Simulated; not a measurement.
GaS:
```xyz
8
Lattice="3.5800 0.0000 0.0000 -1.7900 3.1004 0.0000 0.0000 0.0000 15.5908" Properties=species:S:1:pos:R:3 pbc="T T T"
Ga     0.0000     2.0669     2.6795
Ga     1.7900     1.0335    10.4750
Ga     0.0000     2.0669     5.1159
Ga     1.7900     1.0335    12.9113
S      0.0000     2.0669     9.4075
S      1.7900     1.0335     1.6121
S      0.0000     2.0669    13.9788
S      1.7900     1.0335     6.1834
```

Relaxed with r²SCAN+D4.

Q: Give the Bader charges and basin volumes of the independent atoms, DFT-r²SCAN+D4 with PAW potentials.

A: 

```json
[
 {"atom": "Ga1", "Bader charge (e)": "+0.88", "Bader volume (Å³)": "15.5"},
 {"atom": "S5", "Bader charge (e)": "-0.88", "Bader volume (Å³)": "27.8"}
]
```

Space group P6_3/mmc. Symmetry was held in the r²SCAN+D4 relaxation.

Potentials: the later of the program's two PAW sets.
